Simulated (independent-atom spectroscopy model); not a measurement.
## SrMoO₄: ion backscattering

Material: SrMoO₄, density 4.697 g/cm³ (from a cell in the Crystallography Open Database). Calculated for a thin film: kinematic factor at the mean atomic weight, Rutherford cross section in the laboratory frame with L'Ecuyer screening, area = atoms × cross section. Energy loss, isotope splitting and nuclear resonances are left out, resolution is ideal, and atoms about as light as the ion give no peak.

Conditions: 2 MeV ⁴He ions, scattering angle 160°.

| energy (keV) | assignment | relative intensity | kinematic factor | cross section (b/sr) |
| --- | --- | --- | --- | --- |
| 742 | O | 13.0 | 0.3708 | 0.0780 |
| 1675 | Sr | 81.9 | 0.8375 | 1.97 |
| 1701 | Mo | 100.0 | 0.8505 | 2.40 |

Question: How do the shares of the listed intensity compare with the atomic fractions?

Answer: Mo: 51.3 % of the intensity, 16.7 % of the atoms; Sr: 42.0 % of the intensity, 16.7 % of the atoms; O: 6.7 % of the intensity, 66.7 % of the atoms. The Rutherford cross section grows roughly as Z².
